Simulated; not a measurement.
A run. Input:

Input:
```yaml
crystal:
  lattice:
    - [-2.16592, 2.16592, 1.24346]
    - [2.16592, -2.16592, 1.24346]
    - [2.16592, 2.16592, -1.24346]
  atoms:
    - { symbol: C, position: [0.17916, 0.17916, 0.35832] }
    - { symbol: C, position: [0.82084, 0.17916, 0.0] }
    - { symbol: C, position: [0.17916, 0.82084, 0.0] }
    - { symbol: C, position: [0.82084, 0.82084, 0.64168] }
kpoints:
  mp_grid: { grid: [11, 11, 11] }
hamiltonian:
  xc: r2scan
  dispersion: d4
  pseudopotentials: { kind: paw }
scf:
  occupations: { method: gaussian, width: 0.05 }
relax:
  f_tol: 0.02
  max_steps: 150
  cell: {}
output: { eigenvalues: true }
```

Output (shortened):

```
Pseudopotential: C, paw, valence charge 4
Functional definition: r2SCAN
Crystal: 4 atoms, lattice volume = 23.333 Å³
Basis set: ecut = 500 eV, 581 PW (Γ), exchange–correlation on 100×100×100 points (64 copies of the dense FFT grid, shifted against one another)
Bands: 12, of which v1, the nominal top of the filled ones, is band 8 counted from 1 (7 counted from 0)
Symmetry: 16 space group operations
Space group: I4/mmm (ITA 139), of the structure as read, at distance tolerance 2.9e-5 Å
k-points: 126 of 1331
SCF iter   1: F=—  HF=-1005.563025 eV  |F-HF|=—  |Δ(HF+E_count)|=         —  Δρ=1.09e-2  dr2=1.04e-2  dr2_τ=8.01e-1  ethr=1.77e-3  ⟨swp⟩=6.0  Hψ=9022  notcnv=0
preconditioner: auto → none
SCF iter   2: F=—  HF=-1005.678248 eV  |F-HF|=—  |Δ(HF+E_count)|=   1.15e-1  Δρ=5.83e-3  dr2=2.04e-3  dr2_τ=1.52e-4  ethr=6.48e-5  ⟨swp⟩=2.0  Hψ=4033  notcnv=0
SCF iter   3: F=—  HF=-1005.679082 eV  |F-HF|=—  |Δ(HF+E_count)|=   8.34e-4  Δρ=1.07e-3  dr2=7.90e-5  dr2_τ=1.95e-5  ethr=1.28e-5  ⟨swp⟩=2.0  Hψ=2471  notcnv=0
SCF iter   4: F=—  HF=-1005.679130 eV  |F-HF|=—  |Δ(HF+E_count)|=   4.80e-5  Δρ=1.46e-4  dr2=1.49e-6  dr2_τ=1.93e-7  ethr=4.94e-7  ⟨swp⟩=2.6  Hψ=2487  notcnv=0
iter 5 did not close the SCF: its close was put off for the readings that it lacked (scf_convergence_deferred on its scf_iter line)
SCF iter   5: F=-1005.679131 eV  HF=-1005.679131 eV  |F-HF|=6.02e-8  |Δ(HF+E_count)|=   1.34e-6  Δρ=2.81e-5  dr2=4.34e-8  dr2_τ=3.52e-9  ethr=9.29e-9  ⟨swp⟩=2.1  Hψ=2466  notcnv=0
SCF iter   6: F=-1005.679131 eV  HF=-1005.679131 eV  |F-HF|=3.30e-10  |Δ(HF+E_count)|=   6.62e-8  Δρ=1.84e-6  dr2=2.47e-10  dr2_τ=4.90e-11  ethr=2.71e-10  ⟨swp⟩=3.0  Hψ=5982  notcnv=0
SCF 1 converged in 6 iterations: F = -1005.679131 eV  dr2 = 2.47e-10
relax step   1: F+E_penalty+E_count = -1005.67913100 eV  Δ(F+E_penalty+E_count) = +0.000e0 eV  max|allowed force component| = 4.408e-1 eV/Å  Δτ_max = 0.0000 Å  P = +7.435 GPa  Ω = 23.333 Å³  (6 SCF iters, dr2 threshold 1.00e-7 eV, accepted)
Crystal: 4 atoms, lattice volume = 23.556 Å³
iter 1 solved again at ethr=1.12e-5 eV; its pass at ethr=3.10e-3 eV (dr2=1.80e-3 eV) is discarded
SCF iter   1: F=—  HF=-1005.691537 eV  |F-HF|=—  |Δ(HF+E_count)|=         —  Δρ=2.77e-3  dr2=1.65e-3  dr2_τ=1.97e-3  ethr=1.12e-5  ⟨swp⟩=1.7  Hψ=11717  notcnv=0
preconditioner: auto → none
SCF iter   2: F=—  HF=-1005.692313 eV  |F-HF|=—  |Δ(HF+E_count)|=   7.76e-4  Δρ=1.08e-3  dr2=2.21e-4  dr2_τ=7.64e-6  ethr=1.03e-5  ⟨swp⟩=2.2  Hψ=2523  notcnv=0
SCF iter   3: F=—  HF=-1005.692297 eV  |F-HF|=—  |Δ(HF+E_count)|=   1.59e-5  Δρ=1.45e-4  dr2=2.15e-6  dr2_τ=4.98e-7  ethr=1.38e-6  ⟨swp⟩=2.2  Hψ=2550  notcnv=0
SCF iter   4: F=-1005.692299 eV  HF=-1005.692298 eV  |F-HF|=1.14e-7  |Δ(HF+E_count)|=   1.63e-6  Δρ=4.04e-5  dr2=1.19e-7  dr2_τ=8.00e-9  ethr=2.50e-9  ⟨swp⟩=6.8  Hψ=7891  notcnv=0
SCF 2 converged in 4 iterations: F = -1005.692299 eV  dr2 = 1.19e-7
relax step   2: F+E_penalty+E_count = -1005.69229861 eV  Δ(F+E_penalty+E_count) = -1.317e-2 eV  max|allowed force component| = 2.021e-1 eV/Å  Δτ_max = 0.0040 Å  P = +2.940 GPa  Ω = 23.556 Å³  energy of the carried Pulay correction = -9.807e-5 eV  (4 SCF …
Crystal: 4 atoms, lattice volume = 23.750 Å³
iter 1 solved again at ethr=9.74e-6 eV; its pass at ethr=3.10e-3 eV (dr2=1.56e-3 eV) is discarded
SCF iter   1: F=—  HF=-1005.695794 eV  |F-HF|=—  |Δ(HF+E_count)|=         —  Δρ=2.78e-3  dr2=1.44e-3  dr2_τ=1.63e-3  ethr=9.74e-6  ⟨swp⟩=2.4  Hψ=12341  notcnv=0
preconditioner: auto → none
SCF iter   2: F=—  HF=-1005.696443 eV  |F-HF|=—  |Δ(HF+E_count)|=   6.49e-4  Δρ=1.17e-3  dr2=2.05e-4  dr2_τ=6.39e-6  ethr=9.03e-6  ⟨swp⟩=2.3  Hψ=2540  notcnv=0
SCF iter   3: F=—  HF=-1005.696442 eV  |F-HF|=—  |Δ(HF+E_count)|=   1.07e-6  Δρ=1.65e-4  dr2=2.28e-6  dr2_τ=4.45e-7  ethr=1.28e-6  ⟨swp⟩=2.1  Hψ=2521  notcnv=0
SCF iter   4: F=-1005.696444 eV  HF=-1005.696444 eV  |F-HF|=9.81e-8  |Δ(HF+E_count)|=   1.85e-6  Δρ=3.76e-5  dr2=9.77e-8  dr2_τ=7.56e-9  ethr=2.50e-9  ⟨swp⟩=6.9  Hψ=7967  notcnv=0
SCF 3 converged in 4 iterations: F = -1005.696444 eV  dr2 = 9.77e-8
relax step   3: F+E_penalty+E_count = -1005.69644409 eV  Δ(F+E_penalty+E_count) = -4.145e-3 eV  max|allowed force component| = 2.929e-2 eV/Å  Δτ_max = 0.0024 Å  P = -0.503 GPa  Ω = 23.750 Å³  energy of the carried Pulay correction = -1.827e-4 eV  (4 SCF …
Crystal: 4 atoms, lattice volume = 23.722 Å³
iter 1 solved again at ethr=1.19e-7 eV; its pass at ethr=3.10e-3 eV (dr2=1.91e-5 eV) is discarded
SCF iter   1: F=—  HF=-1005.696623 eV  |F-HF|=—  |Δ(HF+E_count)|=         —  Δρ=3.43e-4  dr2=1.78e-5  dr2_τ=2.62e-5  ethr=1.19e-7  ⟨swp⟩=2.2  Hψ=12031  notcnv=0
preconditioner: auto → none
SCF iter   2: F=—  HF=-1005.696642 eV  |F-HF|=—  |Δ(HF+E_count)|=   1.91e-5  Δρ=1.51e-4  dr2=3.18e-6  dr2_τ=1.20e-7  ethr=1.11e-7  ⟨swp⟩=2.0  Hψ=2500  notcnv=0
SCF iter   3: F=-1005.696642 eV  HF=-1005.696642 eV  |F-HF|=2.73e-9  |Δ(HF+E_count)|=   2.16e-7  Δρ=1.85e-5  dr2=4.10e-8  dr2_τ=4.22e-9  ethr=2.50e-9  ⟨swp⟩=3.2  Hψ=6330  notcnv=0
SCF 4 converged in 3 iterations: F = -1005.696642 eV  dr2 = 4.10e-8
relax step   4: F+E_penalty+E_count = -1005.69664191 eV  Δ(F+E_penalty+E_count) = -1.978e-4 eV  max|allowed force component| = 2.178e-3 eV/Å  Δτ_max = 0.0007 Å  P = -0.088 GPa  Ω = 23.722 Å³  energy of the carried Pulay correction = -1.707e-4 eV  (3 SCF …
Crystal: 4 atoms, lattice volume = 23.717 Å³
iter 1 solved again at ethr=3.54e-9 eV; its pass at ethr=3.10e-3 eV (dr2=5.66e-7 eV) is discarded
SCF iter   1: F=—  HF=-1005.696647 eV  |F-HF|=—  |Δ(HF+E_count)|=         —  Δρ=5.26e-5  dr2=5.42e-7  dr2_τ=6.21e-7  ethr=3.54e-9  ⟨swp⟩=2.3  Hψ=11977  notcnv=0
preconditioner: auto → none
SCF iter   2: F=-1005.696648 eV  HF=-1005.696648 eV  |F-HF|=1.59e-8  |Δ(HF+E_count)|=   3.80e-7  Δρ=2.27e-5  dr2=9.58e-8  dr2_τ=3.03e-9  ethr=8.88e-10  ⟨swp⟩=3.0  Hψ=5913  notcnv=0
SCF 5 converged in 2 iterations: F = -1005.696648 eV  dr2 = 9.58e-8
relax step   5: F+E_penalty+E_count = -1005.69664767 eV  Δ(F+E_penalty+E_count) = -5.767e-6 eV  max|allowed force component| = 1.296e-4 eV/Å  Δτ_max = 0.0001 Å  P = +0.003 GPa  Ω = 23.717 Å³  energy of the carried Pulay correction = -1.687e-4 eV  (2 SCF …
Crystal: 4 atoms, lattice volume = 23.717 Å³
iter 1 solved again at ethr=3.98e-8 eV; its pass at ethr=3.10e-3 eV (dr2=6.37e-6 eV) is discarded
SCF iter   1: F=—  HF=-1005.696801 eV  |F-HF|=—  |Δ(HF+E_count)|=         —  Δρ=3.84e-5  dr2=1.12e-7  dr2_τ=5.57e-8  ethr=3.98e-8  ⟨swp⟩=4.0  Hψ=13651  notcnv=0
preconditioner: auto → none
SCF iter   2: F=—  HF=-1005.696801 eV  |F-HF|=—  |Δ(HF+E_count)|=   5.43e-8  Δρ=1.86e-5  dr2=2.21e-8  dr2_τ=4.09e-9  ethr=7.00e-10  ⟨swp⟩=2.3  Hψ=2195  notcnv=0
SCF iter   3: F=—  HF=-1005.696801 eV  |F-HF|=—  |Δ(HF+E_count)|=   2.83e-8  Δρ=1.50e-6  dr2=8.26e-11  dr2_τ=3.05e-11  ethr=1.38e-10  ⟨swp⟩=2.6  Hψ=2529  notcnv=0
SCF iter   4: F=-1005.696801 eV  HF=-1005.696801 eV  |F-HF|=3.18e-12  |Δ(HF+E_count)|=  2.53e-10  Δρ=1.52e-7  dr2=5.28e-12  dr2_τ=6.33e-13  ethr=1.00e-12  ⟨swp⟩=5.5  Hψ=6174  notcnv=0
SCF 6 converged in 4 iterations: F = -1005.696801 eV  dr2 = 5.28e-12
relax step   6: F+E_penalty+E_count = -1005.69680093 eV  Δ(F+E_penalty+E_count) = -1.533e-4 eV  max|allowed force component| = 1.029e-4 eV/Å  Δτ_max = 0.0000 Å  P = -0.006 GPa  Ω = 23.717 Å³  stress off target by 1.52e-2 GPa  SCF on the basis re-selected at …
basis re-selected at this cell: Δ(F+E_penalty+E_count) = -1.533e-4 eV, ΔP = -0.009 GPa vs the last step
the relaxation is at rest under the 16 symmetry operations that the run kept from its start: a minimum is not shown …
SCF converged after 4 iterations
Stability not checked: this state was not tested for a lower state beside it, because too few of the mixer's solves of this state at the end of the SCF gave a …
Free energy (F): -1005.696801 eV
Harris-Foulkes:  -1005.696801 eV  (|F-HF|=3.18e-12)
Internal energy: -1005.696801 eV  (E = F + TS)
E sigma→0 (E₀):  -1005.696801 eV
Fermi energy:    14.175789 eV
--- Per-component energies (eV) ---
  E_band       = 49.521180
  E_kinetic    = 368.004500
  E_local      = -281.350897  (includes V_loc(G=0)·N_el)
  E_nonlocal   = 105.487109
  E_hartree    = 67.071571
  E_xc         = -191.414959
  E_vxc        = -264.650307  (∫ρ·V_xc dr)
  E_paw        = -402.831989  (= ΣΔE_a)
  E_vpaw       = -26.196418  (= ΣTr[D̂ρ^β])
  E_aug_tail   = 0.000017  (compensation charges beyond the density's cutoff)
  E_vtau       = 14.084060  (kinetic-family band-sum trace: ∫τ·v_τ [+ j·A + Jᵃ·Aᵃ] dr)
  E_ewald      = -670.223402
  E_disp       = -0.339657  (pairwise vdW)
  E_core_change = -0.099095  (= ΣΔE_core)
  E_smearing   =  0.000000  (= −TS)
  E_closure    = 0.000000  (closes the sum)
  Σ components = -1005.696801   (vs F -1005.696801, Δ=0.00e0)
  [band-id]    e_kinetic+e_local+e_nonlocal+2·e_hartree+e_vxc+e_vpaw+e_augmentation_tail+e_vtau = 49.521206   (vs E_band 49.521180, Δ=2.55e-5)
--- Forces (eV/Å), atoms counted from 1 ---
  atom   1  C      0.00010290     0.00010290     0.00000000
  atom   2  C      0.00010290    -0.00010290     0.00000000
  atom   3  C     -0.00010290     0.00010290     0.00000000
  atom   4  C     -0.00010290    -0.00010290     0.00000000
  max |Σ_I F_I| component: 6.94e-17 eV/Å
--- Stress (GPa, compression-positive) ---
       -0.015211       0.000000       0.000000
        0.000000      -0.015211       0.000000
        0.000000       0.000000       0.012443
  P = ⅓ Tr σ = -0.0060 GPa (-0.060 kbar)
--- Band table (eV; the first three rows and the last of 126) ---
  k-point 0: bands = ["-9.9547", "0.1165", "2.7325", "2.7325", "5.1230", "9.2734", "9.2734", "11.8202", "17.5027", "17.8063", "17.8063", "22.2387"]
  k-point 1: bands = ["-9.8530", "-0.5250", "2.8103", "2.8373", "5.7116", "9.1736", "9.2558", "11.3681", "17.5750", "17.8023", "18.1503", "21.5372"]
  k-point 2: bands = ["-9.5505", "-1.8552", "2.9591", "3.1497", "6.8958", "8.9264", "9.2091", "10.3014", "17.1965", "18.6434", "18.8266", "21.1190"]
  k-point 125: bands = ["-5.2852", "-4.5375", "-3.6755", "1.3238", "6.1277", "11.9946", "12.5776", "12.7068", "17.8137", "19.7559", "22.8606", "23.6869"]
--- Relaxed structure (5 steps of the walk, 5 accepted, 1 SCFs on fresh bases) ---
  F+E_penalty+E_count = -1005.69680093 eV   max|allowed force component| = 1.029e-4 eV/Å   (the final SCF, on the basis selected at the relaxed cell)
  cell:  # Å, volume = 23.7175 Å³
    - [-2.1787922485852693, 2.1787922485852693, 1.2490406770389477]
    - [2.1787922485852693, -2.1787922485852693, 1.2490406770389477]
    - [2.1787922485852693, 2.1787922485852693, -1.2490406770389477]
  atoms:
    - { symbol: C, position: [0.1803167032957064, 0.1803167032957064, 0.3606334065914128] }
    - { symbol: C, position: [0.8196832967042937, 0.18031670329570654, 0.0] }
    - { symbol: C, position: [0.18031670329570654, 0.8196832967042937, 0.0] }
    - { symbol: C, position: [0.8196832967042937, 0.8196832967042937, 0.6393665934085873] }
```

Cost: about 90 core-seconds (a rough figure) on shared cores.

The start of the workflow was typed in or built on a structure type; the Crystallography Open Database copy checked does not list it. It is not the phase usual at ambient conditions (space group No. 194, 227). The cell was relaxed with r²SCAN+D4 under the symmetry of its start; whether a distortion lowers the energy is not shown.

Potentials: the later of the program's two PAW sets.

The program is a plane-wave DFT code.
